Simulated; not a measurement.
Input:

Al2ZnO4:
```cif
data_Al4O8Zn2
_chemical_formula_sum 'Zn2 Al4 O8'
_space_group_name_H-M_alt 'P 1'
_space_group_IT_number 1
_cell_length_a 5.72091
_cell_length_b 5.72091
_cell_length_c 5.72091
_cell_angle_alpha 60.000
_cell_angle_beta 60.000
_cell_angle_gamma 60.000
loop_
_space_group_symop_operation_xyz
  'x, y, z'
loop_
_atom_site_label
_atom_site_type_symbol
_atom_site_fract_x
_atom_site_fract_y
_atom_site_fract_z
_atom_site_occupancy
Zn1 Zn 0.25000 0.25000 0.25000 1
Zn2 Zn 0.00000 0.00000 0.00000 1
Al1 Al 0.62500 0.62500 0.62500 1
Al2 Al 0.12500 0.62500 0.62500 1
Al3 Al 0.62500 0.62500 0.12500 1
Al4 Al 0.62500 0.12500 0.62500 1
O1 O 0.38890 0.38890 0.38890 1
O2 O 0.41671 0.86110 0.86110 1
O3 O 0.38890 0.38890 0.83329 1
O4 O 0.86110 0.41671 0.86110 1
O5 O 0.83329 0.38890 0.38890 1
O6 O 0.86110 0.86110 0.86110 1
O7 O 0.38890 0.83329 0.38890 1
O8 O 0.86110 0.86110 0.41671 1
```

This is the PBEsol-relaxed structure.

**Question.** All from plane-wave PAW PBEsol, unless another level is named. Give the highest zone-centre frequency (without LO–TO term).

**Answer.** 751 cm⁻¹.

**Question.** Give the Hill bulk and shear moduli.

**Answer.** 202 and 104 GPa.

**Question.** Next, the elastic constants (relaxed ions, GPa)?

**Answer.** C11 = 291, C12 = 157, C44 = 139.

Space group Fd-3m (spinel). The PBEsol relaxation kept the symmetry of its start; of distortions, only those at the zone centre were tested.

Potentials: the later of the program's two PAW sets.
